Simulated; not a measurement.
A starting guess for ZnF$_{2}$:

```
CELL_PARAMETERS angstrom
      4.70480     0.00000     0.00000
      0.00000     4.70480     0.00000
      0.00000     0.00000     3.13380
ATOMIC_POSITIONS crystal
  Zn 0.00000 0.00000 0.00000
  Zn 0.50000 0.50000 0.50000
  F  0.30240 0.30240 0.00000
  F  0.19760 0.80240 0.50000
  F  0.69760 0.69760 0.00000
  F  0.80240 0.19760 0.50000
```

What pressure and largest force component does LDA (plane waves, PAW) find here?

-5.7 GPa and 0.08 eV/Å.

Cell and atoms are relaxed under the start's symmetry. What changes?

The volume shrinks by 4.5 % and the energy changes by -10 meV/atom; space group P4_2/mnm. Structure at the end of this relaxation, on a 5×5×8 k-mesh:
```
CELL_PARAMETERS angstrom
      4.63038     0.00000     0.00000
      0.00000     4.63038     0.00000
      0.00000     0.00000     3.08836
ATOMIC_POSITIONS crystal
  Zn 0.00000 0.00000 0.00000
  Zn 0.50000 0.50000 0.50000
  F  0.30329 0.30329 0.00000
  F  0.19671 0.80329 0.50000
  F  0.69671 0.69671 0.00000
  F  0.80329 0.19671 0.50000
```

The LDA relaxation kept the symmetry of its start.

Potentials: the later of the program's two PAW sets.
